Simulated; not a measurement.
Relaxed HgSe (zinc blende):

```
CELL_PARAMETERS angstrom
      0.00000     6.25999     6.25999
      3.12999     0.00000     3.12999
      3.12999     3.12999     0.00000
ATOMIC_POSITIONS crystal
  Se 0.37500 0.75000 0.75000
  Se 0.87500 0.75000 0.75000
  Hg 0.00000 0.00000 0.00000
  Hg 0.50000 0.00000 0.00000
```

The atoms are displaced by Q × the pattern below (from a DFPT mode at L = (0.5, 0.0, 0.0), largest move 1; Q in Å), at fixed cell. (q is in reciprocal vectors of the primitive cell; the cell shown is doubled to hold the pattern.)

```tsv
atom	x	y	z
Se1	0.577	-0.577	-0.577
Se2	-0.577	0.577	0.577
Hg3	-0.072	0.072	0.072
Hg4	0.072	-0.072	-0.072
```

Computed with PBE (plane waves to 420 eV, PAW, scalar-relativistic). k mesh 13×13×13 (Γ-centred), Fermi-Dirac smearing 0.05 eV. E stands for the smeared free energy. Stress and pressure are positive under compression. With partly filled bands, energies and forces of such displacements shift with the k mesh and the smearing. At this level the bands of HgSe touch or barely overlap. HgSe was relaxed with its symmetry unable to fall. Spin-orbit coupling is left out, though Hg is heavy. The relaxed volume of HgSe is well above the measured one; the method has no dispersion term. ΔE is measured from the undisplaced structure.

```json
[
 {"Q (Å)": "-0.280", "ΔE (eV/cell)": "0.669", "P (GPa)": "2.3"},
 {"Q (Å)": "-0.233", "ΔE (eV/cell)": "0.455", "P (GPa)": "1.6"},
 {"Q (Å)": "-0.187", "ΔE (eV/cell)": "(withheld)", "P (GPa)": "1.0"},
 {"Q (Å)": "-0.140", "ΔE (eV/cell)": "(withheld)", "P (GPa)": "0.6"},
 {"Q (Å)": "-0.093", "ΔE (eV/cell)": "0.070", "P (GPa)": "0.2"},
 {"Q (Å)": "-0.047", "ΔE (eV/cell)": "(withheld)", "P (GPa)": "0.1"},
 {"Q (Å)": "0.000", "ΔE (eV/cell)": "0.000", "P (GPa)": "0.0"},
 {"Q (Å)": "0.047", "ΔE (eV/cell)": "(withheld)", "P (GPa)": "0.1"},
 {"Q (Å)": "0.093", "ΔE (eV/cell)": "0.070", "P (GPa)": "0.2"},
 {"Q (Å)": "0.140", "ΔE (eV/cell)": "(withheld)", "P (GPa)": "0.6"},
 {"Q (Å)": "0.187", "ΔE (eV/cell)": "(withheld)", "P (GPa)": "1.0"},
 {"Q (Å)": "0.233", "ΔE (eV/cell)": "0.455", "P (GPa)": "1.6"},
 {"Q (Å)": "0.280", "ΔE (eV/cell)": "0.669", "P (GPa)": "2.3"}
]
```

What belongs in the gaps?


- -0.187, ΔE (eV/cell): 0.286
- -0.140, ΔE (eV/cell): 0.159
- -0.047, ΔE (eV/cell): 0.017
- 0.047, ΔE (eV/cell): 0.017
- 0.140, ΔE (eV/cell): 0.159
- 0.187, ΔE (eV/cell): 0.286

(For displaced atoms, the force is minus the slope of the energy, and its curvature is a force constant, which sets phonon frequencies.)
